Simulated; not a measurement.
Zr₂O in space group R-3m (No. 166; Zr on 6c, O on 3a), r²SCAN (plane waves, PAW), all energies at zero smearing, with the estimated change up to a 700 eV cutoff added, with one set of potentials and settings (totals compare only within such a set). Cell of 3 atoms (2 Zr, 1 O): -8961.545 eV.

| element | reference phase | E (eV/atom) |
|---|---|---|
| Zr | P6_3/mmc, 2 atoms in the cell | -4195.0547 |
| O | C2/m, 4 atoms in the cell, spin-polarised | -566.0346 |

Formation energy per atom, worked out: (-8961.545 − 2×(-4195.0547) − 1×(-566.0346))/3 = -1.800 eV/atom (-174 kJ per mol of atoms), at 0 K, without zero-point energy or fitted corrections.

The start of the workflow was typed in or built on a structure type; neither database checked (COD, Materials Project) lists it. Its standing as an ambient phase is unchecked. The r²SCAN relaxation kept the symmetry of its start; its stability against distortions is not shown here. No spin polarisation was allowed. The volume moved by -19 % from the start of the relaxation. The references are the lowest solids computed at this level, not always the standard phases (solids in place of the gases).

Potentials: the earlier of the program's two PAW sets. The files were generated under PBE; for other functionals the program regenerates the frozen cores, and for LDA and PBEsol the local potential too.
